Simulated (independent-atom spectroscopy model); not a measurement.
Electron backscattering and penetration of NiP

Material: NiP, density 5.893 g/cm³ (from a cell in the Crystallography Open Database). Simulated by single-scattering Monte Carlo in a thick homogeneous target (6000 tracks per energy, so values carry statistical noise): Dirac partial-wave elastic cross sections of free atoms and continuous slowing down by the Joy-Luo formula, without straggling or secondary electrons. Tracks are followed down to 3 % of the beam energy or 100 eV, whichever is larger.

Input settings:

```yaml
task: "sem"
elements: ["Ni", "P"]
counts: [1, 1]
density: 5.893   # g/cm^3
beam_energy: [7, 10, 25]   # keV
tilt: 60   # deg
```

Beam tilt 60° from the normal.

```
beam (keV)  backscatter coefficient  mean exit energy / beam energy  depth holding 99 % of tracks (nm)  median deposition depth (nm)  radius holding 90 % of exits (nm)
         7                     0.46                            0.75                                230                            60                                150
        10                     0.47                            0.75                                410                           110                                280
        25                     0.47                            0.77                               1900                           530                               1300
```

Run: 0.94 s of CPU time on 1 thread of Intel(R) Xeon(R) Processor @ 2.60GHz (shared host), peak memory 0.87 GiB.
